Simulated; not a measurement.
A run. Input:

Input:
```yaml
crystal:
  lattice:
    - [3.4349066405, 0.0, 0.0]
    - [-1.7174533202, 2.9747164103, 0.0]
    - [0.0, 0.0, 39.0]
  periodic: [true, true, false]
  atoms:
    - { symbol: Te, position: [0.3333333333, 0.6666666667, 0.4212556229] }
    - { symbol: Ti, position: [0.6666666667, 0.3333333333, 0.4738889294] }
    - { symbol: N, position: [0.0, 0.0, 0.5] }
    - { symbol: Ti, position: [0.3333333333, 0.6666666667, 0.5261110706] }
    - { symbol: Te, position: [0.6666666667, 0.3333333333, 0.5787443771] }
kpoints:
  mp_grid: { grid: [24, 24, 1] }
hamiltonian:
  xc: r2scan
  dispersion: d4
  pseudopotentials: { kind: paw }
scf:
  occupations: { method: gaussian, width: 0.05 }
relax:
  f_tol: 0.005
  max_steps: 150
output:
  eigenvalues: true
  stress: true
  write_potential: true
  volumetric_format: []
```

Output (shortened):

```
WARN output.stress: scf.convergence.dr2_threshold = 2.5e-8 eV (the default of a walk held to its f_tol) is looser than the 5e-10 eV advised for a printed …
Pseudopotential: Te, paw, valence charge 16
Pseudopotential: Ti, paw, valence charge 12
Pseudopotential: N, paw, valence charge 5
Functional definition: r2SCAN
Crystal: 5 atoms, lattice volume = 398.497 Å³
Basis set: ecut = 500 eV, 10211 PW (Γ), exchange–correlation on 108×108×1152 points (64 copies of the dense FFT grid, shifted against one another)
Bands: 37, of which v1, the nominal top of the filled ones, is band 31 counted from 1 (30 counted from 0)
Symmetry: 12 space group operations
Space group: P-3m1 (ITA 164), of the structure as read, at distance tolerance 7.4e-5 Å
k-points: 61 of 576
SCF iter   1: F=—  HF=-19388.799409 eV  |F-HF|=—  |Δ(HF+E_count)|=         —  Δρ=8.58e-3  dr2=9.23e-1  dr2_τ=8.55e-2  ethr=1.77e-3  ⟨swp⟩=12.8  Hψ=14013  notcnv=0
preconditioner: auto → LDOS
SCF iter   2: F=—  HF=-19388.879413 eV  |F-HF|=—  |Δ(HF+E_count)|=   8.00e-2  Δρ=5.76e-3  dr2=2.12e-1  dr2_τ=2.07e-2  ethr=1.51e-3  ⟨swp⟩=4.4  Hψ=4814  notcnv=0  defer=89
SCF iter   3: F=—  HF=-19388.862991 eV  |F-HF|=—  |Δ(HF+E_count)|=   1.64e-2  Δρ=2.21e-3  dr2=2.66e-2  dr2_τ=2.48e-3  ethr=3.48e-4  ⟨swp⟩=3.4  Hψ=4227  notcnv=0  defer=89
SCF iter   4: F=—  HF=-19388.859267 eV  |F-HF|=—  |Δ(HF+E_count)|=   3.72e-3  Δρ=5.56e-4  dr2=3.16e-3  dr2_τ=2.75e-4  ethr=4.37e-5  ⟨swp⟩=3.1  Hψ=4308  notcnv=0  defer=89
SCF iter   5: F=—  HF=-19388.859113 eV  |F-HF|=—  |Δ(HF+E_count)|=   1.54e-4  Δρ=8.19e-5  dr2=4.61e-5  dr2_τ=2.17e-6  ethr=5.18e-6  ⟨swp⟩=3.0  Hψ=3608  notcnv=0  defer=88
SCF iter   6: F=—  HF=-19388.859211 eV  |F-HF|=—  |Δ(HF+E_count)|=   9.82e-5  Δρ=3.59e-5  dr2=9.81e-6  dr2_τ=2.27e-7  ethr=7.55e-8  ⟨swp⟩=4.2  Hψ=5156  notcnv=0  defer=88
SCF iter   7: F=—  HF=-19388.859214 eV  |F-HF|=—  |Δ(HF+E_count)|=   3.12e-6  Δρ=1.89e-5  dr2=1.52e-6  dr2_τ=4.48e-8  ethr=1.61e-8  ⟨swp⟩=2.9  Hψ=3479  notcnv=0  defer=88
SCF iter   8: F=-19388.859215 eV  HF=-19388.859215 eV  |F-HF|=6.07e-8  |Δ(HF+E_count)|=   1.08e-6  Δρ=6.39e-6  dr2=3.06e-7  dr2_τ=4.40e-9  ethr=1.02e-9  ⟨swp⟩=26.3  Hψ=24249  notcnv=0
SCF 1 converged in 8 iterations: F = -19388.859215 eV  dr2 = 3.06e-7
  Residual-converged pass: ⟨swp⟩=1.0  Hψ=2502  notcnv=0  max |occ|·‖R‖ = 7.1e-9 eV (tolerance 1.0e-8 eV)  dr2=3.06e-7  dr2_τ=4.40e-9  dr2_onsite=5.19e-9  max |Δocc| = 2.1e-11
relax step   1: F+E_penalty+E_count = -19388.85921538 eV  Δ(F+E_penalty+E_count) = +0.000e0 eV  max|allowed force component| = 4.797e-1 eV/Å  Δτ_max = 0.0000 Å  (8 SCF iters, dr2 threshold 6.25e-7 eV, accepted)
Crystal: 5 atoms, lattice volume = 398.497 Å³
iter 1 solved again at ethr=3.87e-4 eV; its pass at ethr=3.10e-3 eV (dr2=2.36e-1 eV) is discarded
SCF iter   1: F=—  HF=-19388.253980 eV  |F-HF|=—  |Δ(HF+E_count)|=         —  Δρ=4.88e-3  dr2=2.40e-1  dr2_τ=6.65e-1  ethr=3.87e-4  ⟨swp⟩=2.2  Hψ=10228  notcnv=0  defer=81
preconditioner: auto → LDOS
SCF iter   2: F=—  HF=-19388.830506 eV  |F-HF|=—  |Δ(HF+E_count)|=   5.77e-1  Δρ=2.17e-3  dr2=6.21e-2  dr2_τ=2.87e-3  ethr=3.87e-4  ⟨swp⟩=3.4  Hψ=4215  notcnv=0  defer=81
SCF iter   3: F=—  HF=-19388.825016 eV  |F-HF|=—  |Δ(HF+E_count)|=   5.49e-3  Δρ=9.33e-4  dr2=6.25e-3  dr2_τ=3.25e-4  ethr=1.02e-4  ⟨swp⟩=3.6  Hψ=5815  notcnv=0  defer=88
SCF iter   4: F=—  HF=-19388.824084 eV  |F-HF|=—  |Δ(HF+E_count)|=   9.31e-4  Δρ=1.85e-4  dr2=1.34e-4  dr2_τ=2.53e-5  ethr=1.03e-5  ⟨swp⟩=2.9  Hψ=4222  notcnv=0  defer=88
SCF iter   5: F=—  HF=-19388.824147 eV  |F-HF|=—  |Δ(HF+E_count)|=   6.24e-5  Δρ=8.11e-5  dr2=2.74e-5  dr2_τ=3.77e-6  ethr=2.19e-7  ⟨swp⟩=4.0  Hψ=4963  notcnv=0  defer=88
SCF iter   6: F=-19388.824152 eV  HF=-19388.824153 eV  |F-HF|=3.23e-7  |Δ(HF+E_count)|=   6.04e-6  Δρ=2.62e-5  dr2=3.42e-6  dr2_τ=4.44e-7  ethr=2.36e-8  ⟨swp⟩=28.5  Hψ=29850  notcnv=0
SCF 2 converged in 6 iterations: F = -19388.824152 eV  dr2 = 3.42e-6
relax step   2: F+E_penalty+E_count = -19388.82415224 eV  Δ(F+E_penalty+E_count) = +3.506e-2 eV  max|allowed force component| = 7.019e-1 eV/Å  Δτ_max = 0.1810 Å  (6 SCF iters, dr2 threshold 1.44e-5 eV, rejected (line search))
Crystal: 5 atoms, lattice volume = 398.497 Å³
SCF iter   1: F=—  HF=-19388.825744 eV  |F-HF|=—  |Δ(HF+E_count)|=         —  Δρ=2.57e-3  dr2=4.47e-2  dr2_τ=2.39e-1  ethr=1.33e-3  ⟨swp⟩=5.0  Hψ=5663  notcnv=0  defer=75
preconditioner: auto → LDOS
SCF iter   2: F=—  HF=-19388.895124 eV  |F-HF|=—  |Δ(HF+E_count)|=   6.94e-2  Δρ=1.16e-3  dr2=5.38e-3  dr2_τ=6.32e-4  ethr=7.33e-5  ⟨swp⟩=4.3  Hψ=6697  notcnv=0  defer=88
SCF iter   3: F=—  HF=-19388.895678 eV  |F-HF|=—  |Δ(HF+E_count)|=   5.53e-4  Δρ=9.49e-4  dr2=4.67e-3  dr2_τ=4.95e-4  ethr=8.81e-6  ⟨swp⟩=3.1  Hψ=4474  notcnv=0  defer=88
SCF iter   4: F=—  HF=-19388.894862 eV  |F-HF|=—  |Δ(HF+E_count)|=   8.16e-4  Δρ=2.61e-4  dr2=3.57e-4  dr2_τ=1.68e-5  ethr=7.66e-6  ⟨swp⟩=2.2  Hψ=2980  notcnv=0  defer=88
SCF iter   5: F=—  HF=-19388.894787 eV  |F-HF|=—  |Δ(HF+E_count)|=   7.47e-5  Δρ=9.53e-5  dr2=4.00e-5  dr2_τ=1.42e-6  ethr=5.84e-7  ⟨swp⟩=3.2  Hψ=4036  notcnv=0  defer=88
SCF iter   6: F=—  HF=-19388.894872 eV  |F-HF|=—  |Δ(HF+E_count)|=   8.49e-5  Δρ=1.90e-5  dr2=1.84e-6  dr2_τ=4.32e-8  ethr=6.56e-8  ⟨swp⟩=3.1  Hψ=3748  notcnv=0  defer=88
SCF iter   7: F=—  HF=-19388.894872 eV  |F-HF|=—  |Δ(HF+E_count)|=   4.41e-7  Δρ=5.34e-6  dr2=3.17e-7  dr2_τ=5.00e-9  ethr=3.02e-9  ⟨swp⟩=3.5  Hψ=4865  notcnv=0  defer=88
SCF iter   8: F=-19388.894872 eV  HF=-19388.894872 eV  |F-HF|=7.77e-9  |Δ(HF+E_count)|=   2.39e-9  Δρ=2.18e-6  dr2=2.95e-8  dr2_τ=8.27e-10  ethr=1.64e-10  ⟨swp⟩=25.4  Hψ=23049  notcnv=0
SCF 3 converged in 8 iterations: F = -19388.894872 eV  dr2 = 2.95e-8
relax step   3: F+E_penalty+E_count = -19388.89487237 eV  Δ(F+E_penalty+E_count) = -3.566e-2 eV  max|allowed force component| = 1.004e-2 eV/Å  Δτ_max = 0.0761 Å  (8 SCF iters, dr2 threshold 1.00e-7 eV, accepted)
Crystal: 5 atoms, lattice volume = 398.497 Å³
SCF iter   1: F=—  HF=-19388.894869 eV  |F-HF|=—  |Δ(HF+E_count)|=         —  Δρ=2.56e-5  dr2=8.60e-6  dr2_τ=1.69e-5  ethr=1.16e-8  ⟨swp⟩=3.0  Hψ=5446  notcnv=0
preconditioner: auto → LDOS
SCF iter   2: F=—  HF=-19388.894878 eV  |F-HF|=—  |Δ(HF+E_count)|=   8.98e-6  Δρ=1.20e-5  dr2=2.13e-6  dr2_τ=9.41e-8  ethr=1.16e-8  ⟨swp⟩=2.9  Hψ=4008  notcnv=0
SCF iter   3: F=—  HF=-19388.894878 eV  |F-HF|=—  |Δ(HF+E_count)|=   7.66e-8  Δρ=3.07e-6  dr2=1.02e-7  dr2_τ=1.94e-9  ethr=3.50e-9  ⟨swp⟩=2.9  Hψ=2845  notcnv=0
SCF iter   4: F=-19388.894878 eV  HF=-19388.894878 eV  |F-HF|=5.26e-9  |Δ(HF+E_count)|=   1.99e-9  Δρ=8.19e-7  dr2=9.07e-9  dr2_τ=2.95e-10  ethr=4.10e-11  ⟨swp⟩=17.1  Hψ=20338  notcnv=0
SCF 4 converged in 4 iterations: F = -19388.894878 eV  dr2 = 9.07e-9
relax step   4: F+E_penalty+E_count = -19388.89487758 eV  Δ(F+E_penalty+E_count) = -5.210e-6 eV  max|allowed force component| = 4.821e-3 eV/Å  Δτ_max = 0.0004 Å  (4 SCF iters, accepted)
Crystal: 5 atoms, lattice volume = 398.497 Å³
iter 1 solved again at ethr=1.47e-11 eV; its pass at ethr=3.10e-3 eV (dr2=8.97e-9 eV) is discarded
SCF iter   1: F=—  HF=-19388.894878 eV  |F-HF|=—  |Δ(HF+E_count)|=         —  Δρ=8.19e-7  dr2=9.08e-9  dr2_τ=2.95e-10  ethr=1.47e-11  ⟨swp⟩=1.0  Hψ=11015  notcnv=0
preconditioner: auto → LDOS
SCF iter   2: F=-19388.894878 eV  HF=-19388.894878 eV  |F-HF|=1.88e-8  |Δ(HF+E_count)|=   3.40e-9  Δρ=1.09e-6  dr2=2.18e-8  dr2_τ=2.72e-10  ethr=1.47e-11  ⟨swp⟩=14.4  Hψ=18799  notcnv=0
SCF 5 converged in 2 iterations: F = -19388.894878 eV  dr2 = 2.18e-8
WARN: The output density's exchange-correlation potential varies sharply where the density is thin …
the relaxation is at rest under the 12 symmetry operations that the run kept from its start: a minimum is not shown …
SCF converged after 2 iterations
Stability not checked: this state was not tested for a lower state beside it, because too few of the mixer's solves of this state at the end of the SCF gave a …
Free energy (F): -19388.894878 eV
Harris-Foulkes:  -19388.894878 eV  (|F-HF|=1.88e-8)
Internal energy: -19388.892653 eV  (E = F + TS)
E sigma→0 (E₀):  -19388.893765 eV
Entropy (-TS):   -0.002225 eV (-0.445 meV/atom)
Fermi energy:    -4.865084 eV
--- Per-component energies (eV) ---
  E_band       = -1839.316207
  E_kinetic    = 1035.266012
  E_local      = -237455.364219  (includes V_loc(G=0)·N_el)
  E_nonlocal   = -561.832087
  E_hartree    = 118421.346830
  E_xc         = -477.321147
  E_vxc        = -575.658354  (∫ρ·V_xc dr)
  E_paw        = -11614.320087  (= ΣΔE_a)
  E_vpaw       = -1161.436337  (= ΣTr[D̂ρ^β])
  E_aug_tail   = 0.000127  (compensation charges beyond the density's cutoff)
  E_vtau       = 36.973002  (kinetic-family band-sum trace: ∫τ·v_τ [+ j·A + Jᵃ·Aᵃ] dr)
  E_ewald      = 111263.797594
  E_disp       = -0.498908  (pairwise vdW)
  E_core_change = 0.033232  (= ΣΔE_core)
  E_smearing   = -0.002225  (= −TS)
  E_closure    =  0.000000  (closes the sum)
  Σ components = -19388.894878   (vs F -19388.894878, Δ=0.00e0)
  [band-id]    e_kinetic+e_local+e_nonlocal+2·e_hartree+e_vxc+e_vpaw+e_augmentation_tail+e_vtau = -1839.358197   (vs E_band -1839.316207, Δ=-4.20e-2)
--- Forces (eV/Å), atoms counted from 1 ---
  atom   1  Te     0.00000000     0.00000000     0.00077595
  atom   2  Ti     0.00000000     0.00000000    -0.00481536
  atom   3  N      0.00000000     0.00000000     0.00000000
  atom   4  Ti     0.00000000     0.00000000     0.00481536
  atom   5  Te     0.00000000     0.00000000    -0.00077595
  max |Σ_I F_I| component: 2.28e-17 eV/Å
--- 2D stress c σ (N/m, compression-positive) ---
       -8.303292       0.000000       0.000000
        0.000000      -8.303292       0.000000
        0.000000       0.000000       0.000000
  P = ½ c Tr σ = -8.3033 N/m
--- Band table (eV; the first three rows and the last of 61) ---
  k-point 0: bands = ["-64.5515", "-64.4634", "-42.4170", "-42.4170", "-42.4169", "-42.4169", "-42.3294", "-42.3294", "-42.3293", "-42.3293", "-42.3108", "-42.3107", "-39.8853", "-39.7237", "-39.7237", "-39.6212", "-39.6212", "-39.5463", "-20.8066", …
  k-point 1: bands = ["-64.5510", "-64.4635", "-42.4170", "-42.4170", "-42.4164", "-42.4164", "-42.3296", "-42.3296", "-42.3295", "-42.3294", "-42.3105", "-42.3105", "-39.8849", "-39.7275", "-39.7250", "-39.6221", "-39.6208", "-39.5453", "-20.7960", …
  k-point 2: bands = ["-64.5494", "-64.4640", "-42.4170", "-42.4170", "-42.4148", "-42.4148", "-42.3303", "-42.3303", "-42.3297", "-42.3296", "-42.3097", "-42.3097", "-39.8838", "-39.7384", "-39.7288", "-39.6248", "-39.6199", "-39.5429", "-20.7653", …
  k-point 60: bands = ["-64.4947", "-64.4947", "-42.4015", "-42.4015", "-42.3984", "-42.3984", "-42.3399", "-42.3397", "-42.3396", "-42.3396", "-42.2932", "-42.2932", "-39.8817", "-39.8643", "-39.8643", "-39.6508", "-39.5714", "-39.5714", "-20.2145", …
--- Relaxed structure (4 steps of the walk, 3 accepted, 0 SCFs on fresh bases) ---
  F+E_penalty+E_count = -19388.89487758 eV   max|allowed force component| = 4.821e-3 eV/Å
  cell:  # Å, volume = 398.4971 Å³
    - [3.434906640499502, -2.8867505498314627e-11, 0.0]
    - [-1.717453320224751, 2.9747164103148647, 0.0]
    - [0.0, 0.0, 39.0]
  atoms:
    - { symbol: Te, position: [0.3333333333333333, 0.6666666666666667, 0.423200675945862] }
    - { symbol: Ti, position: [0.6666666666666666, 0.3333333333333333, 0.47418486478082617] }
    - { symbol: N, position: [0.0, 0.0, 0.5] }
    - { symbol: Ti, position: [0.3333333333333333, 0.6666666666666667, 0.5258151352191739] }
    - { symbol: Te, position: [0.6666666666666666, 0.3333333333333333, 0.576799324054138] }
```

Cost: around 8 core-minutes (rough) on shared cores.

This run is a variant of the relaxed cell: strain +4 % along x, +4 % along y, atoms relaxed.

The layer was typed in or built on a layer type; whether it exists free-standing was not checked. The run has no spin polarisation: with an odd number of electrons and partly filled Ti d states, a magnetic state could lie lower, and none was tried. The strained cell keeps its size and symmetry.

Potentials: the later of the program's two PAW sets.

The program is a plane-wave DFT code.
